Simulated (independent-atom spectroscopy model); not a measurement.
## Simulated characterisation of Mn₂P

Density 6.336 g/cm³ (from a cell in the Crystallography Open Database); formula mass 141 g/mol; mass fractions Mn 78.0 %, P 22.0 %.

**Electron-excited X-ray lines.** Simulated for a thin foil from relativistic binary-encounter-Bethe cross sections with tabulated yields, Coster-Kronig feeding and branching; no absorption or detector response. Only a fixed set of main lines is modelled (Kα, Kβ; from Sc Lℓ, Lη, Lα, Lβ1-4,6,15, Lγ1-3; from Gd Mα and Mβ, which are rough), and Siegbahn partners within 80 eV are merged at their weighted mean. Lines under 0.5 % are left out.

Conditions: 200 keV beam, spectrum up to 20 keV.

Peaks as energy (keV) (assignment, relative intensity): 0.556 (Mn Lℓ, 8.4), 0.568 (Mn Lη, 2.5), 0.637 (Mn Lα1,2, 63.2), 0.648 (Mn Lβ1, 19.5), 0.720 (Mn Lβ3,4, 3.8), 2.010 (P Kα1,2, 43.6), 2.136 (P Kβ1,3, 1.9), 5.895 (Mn Kα1,2, 100.0), 6.490 (Mn Kβ1,3, 13.4).

**Electron mean free paths.** Calculated: TPP-2M for λ, Dirac partial waves of free atoms for elastic scattering, and the effective attenuation length L = λ(1 − 0.738 ω), ω being the single-scattering albedo. The TPP-2M gap parameter is set to 0, which shortens the paths if the solid is an insulator. Both formulas are extrapolated above 2 keV.

TPP-2M valence count per formula unit: 19; free-electron plasmon energy 26.6 eV.

```tsv
energy (eV)	inelastic λ (nm)	elastic (nm)	transport (nm)	albedo	attenuation length (nm)
100	0.486	0.230	0.485	0.501	0.306
300	0.783	0.368	1.15	0.404	0.549
700	1.38	0.591	3.19	0.302	1.07
1000	1.79	0.729	5.15	0.258	1.45
1890	2.93	1.08	12.9	0.185	2.53
5160	6.62	2.17	61.0	0.098	6.14
8000	9.56	3.04	125	0.071	9.06
10000	11.5	3.60	181	0.060	11.0
```

**Photon attenuation.** Calculated by the mixture rule from the Elam, Ravel and Sieber tables (narrow beam).

```
hν (keV)  μ/ρ (cm²/g)  half-value layer (mm)  photo (%)  coherent (%)  incoherent (%)
   8.048        226.6                0.00483       99.4           0.6             0.0
    24.1        11.06                 0.0989       95.9           3.0             1.1
    27.1        7.931                  0.138       94.9           3.4             1.6
      40        2.650                  0.413       89.3           5.6             5.1
     100       0.3036                   3.60       47.2          10.1            42.7
   122.1       0.2236                   4.89       34.6           9.5            56.0
     150       0.1749                   6.25       23.4           8.2            68.4
     200       0.1360                   8.04       12.4           6.1            81.4
     224       0.1258                   8.70        9.5           5.3            85.1
     511      0.08179                   13.4        1.4           1.6            97.0
```

**Photoelectron survey.** Simulated survey. Each area is atoms × Dirac-Hartree-Slater cross section × dipole angular factor (unpolarised light) × TPP-2M mean free path, with flat transmission and tabulated elemental binding energies, so there are no chemical shifts. The TPP-2M gap parameter is set to 0, which shortens the paths if the solid is an insulator. The tabulated P 2p energy lies about 5 eV above that of elemental phosphorus, near the values of phosphates. Listed are full shells bound by more than 14 eV, with kinetic energy above 150 eV and area above 1 % of the strongest (a doublet is listed only if both partners pass the cuts on binding and kinetic energy, and then whole if its stronger partner passes 1 %); Auger lines and the 2s levels of N, O and F are left out, and shallow levels are bands in real solids.

Conditions: photon energy 1486.7 eV, 90° between source and analyser.

| binding energy (eV) | assignment | relative intensity |
| --- | --- | --- |
| 16.2 | P 3s | 1.0 |
| 47.2 | Mn 3p | 23.6 |
| 82.3 | Mn 3s | 12.1 |
| 135.3 | P 2p3/2 | 5.9 |
| 136.2 | P 2p1/2 | 3.0 |
| 189.3 | P 2s | 10.1 |
| 638.7 | Mn 2p3/2 | 100.0 |
| 649.9 | Mn 2p1/2 | 51.2 |
| 769.1 | Mn 2s | 46.7 |
